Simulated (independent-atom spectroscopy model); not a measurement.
Simulated characterisation of LaGa₂

Density 6.495 g/cm³ (from a cell in the Crystallography Open Database); formula mass 278 g/mol; mass fractions La 49.9 %, Ga 50.1 %.

**Photon attenuation.** Computed as the mass-weighted sum of elemental attenuation coefficients from the Elam tables.

```csv
hν (keV),μ/ρ (cm²/g),half-value layer (mm),photo (%),coherent (%),incoherent (%)
15,76.36,0.0140,98.0,1.9,0.1
17.48,50.69,0.0211,97.4,2.4,0.2
20,35.24,0.0303,96.8,2.9,0.3
20.9,31.26,0.0341,96.6,3.1,0.3
23.4,22.98,0.0464,95.9,3.6,0.4
59.54,5.520,0.193,94.2,3.7,2.1
68,3.879,0.275,92.8,4.2,3.0
200,0.2927,3.65,57.6,8.1,34.3
300,0.1541,6.92,35.1,7.2,57.7
356,0.1258,8.48,27.1,6.3,66.6
```

**Electron mean free paths.** Calculated: TPP-2M for λ, Dirac partial waves of free atoms for elastic scattering, and the effective attenuation length L = λ(1 − 0.738 ω), ω being the single-scattering albedo. The TPP-2M gap parameter is set to 0, which shortens the paths if the solid is an insulator. Both formulas are extrapolated above 2 keV.

TPP-2M valence count per formula unit: 15; free-electron plasmon energy 17.0 eV.

```csv
energy (eV),inelastic λ (nm),elastic (nm),transport (nm),albedo,attenuation length (nm)
120,0.557,0.358,1.32,0.297,0.435
200,0.707,0.439,1.38,0.339,0.530
300,0.897,0.523,1.69,0.347,0.667
841,1.83,0.870,4.37,0.296,1.43
1400,2.70,1.15,8.04,0.251,2.20
3000,4.96,1.77,22.3,0.182,4.29
5000,7.54,2.42,46.6,0.139,6.77
8000,11.2,3.28,95.0,0.105,10.3
```

**Photoelectron survey.** Simulated survey. Each area is atoms × Dirac-Hartree-Slater cross section × dipole angular factor (unpolarised light) × TPP-2M mean free path, with flat transmission and tabulated elemental binding energies, so there are no chemical shifts. The TPP-2M gap parameter is set to 0, which shortens the paths if the solid is an insulator. Listed are full shells bound by more than 14 eV, with kinetic energy above 150 eV and area above 1 % of the strongest (a doublet is listed only if both partners pass the cuts on binding and kinetic energy, and then whole if its stronger partner passes 1 %); Auger lines and the 2s levels of N, O and F are left out, and shallow levels are bands in real solids.

Conditions: photon energy 1486.7 eV, 60° between source and analyser.

```tsv
binding energy (eV)	assignment	relative intensity
16.8	La 5p3/2	3.0
18.7	Ga 3d	13.5
19.3	La 5p1/2	1.5
34.3	La 5s	1.5
100.0	Ga 3p3/2	26.2
102.5	La 4d5/2	23.4
103.5	Ga 3p1/2	13.6
105.3	La 4d3/2	16.2
159.5	Ga 3s	14.0
196.0	La 4p3/2	17.1
205.8	La 4p1/2	8.2
274.7	La 4s	6.8
836.0	La 3d5/2	93.9
853.0	La 3d3/2	63.6
1116.4	Ga 2p3/2	100.0
1128.0	La 3p3/2	28.3
1143.2	Ga 2p1/2	49.1
1209.0	La 3p1/2	10.9
1299.0	Ga 2s	20.0
```
